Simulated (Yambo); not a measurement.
```
AlPO4
1.0
    3.52725    -3.53961     0.00000
    3.52725     3.53961     0.00000
    0.00000     0.00000     6.94665
O Al P
8 2 2
Direct
  0.26409   0.40087   0.30487
  0.73591   0.59913   0.80487
  0.40087   0.26409   0.69513
  0.59913   0.73591   0.19513
  0.23677   0.86683   0.42291
  0.76323   0.13317   0.92291
  0.86683   0.23677   0.57709
  0.13317   0.76323   0.07709
  0.19448   0.19448   0.50000
  0.80552   0.80552   0.00000
  0.30718   0.69282   0.25000
  0.69282   0.30718   0.75000
```

Response from Yambo on LDA (Quantum ESPRESSO, PseudoDojo norm-conserving, 84 Ry, scalar-relativistic) bands: 4×4×2 mesh, 133 bands, 3 Ry local-field block, 0.2 eV broadening.

Question: Give the static electronic dielectric constant without and with local fields along each axis.

Answer: 
| field along | ε(0), independent particles | ε(0), RPA with local fields | refractive index √ε |
|---|---|---|---|
| x | 2.37 | 2.19 | 1.48 |
| y | 2.37 | 2.19 | 1.48 |
| z | 2.39 | 2.18 | 1.48 |
Electronic (clamped-ion) response only. LDA gaps are usually too small, which raises these values. Convergence of the RPA response with its 4×4×2 mesh was not tested. x, y and z are Cartesian axes of the cell as given.

Geometry of the Materials Project entry, not relaxed at this level.
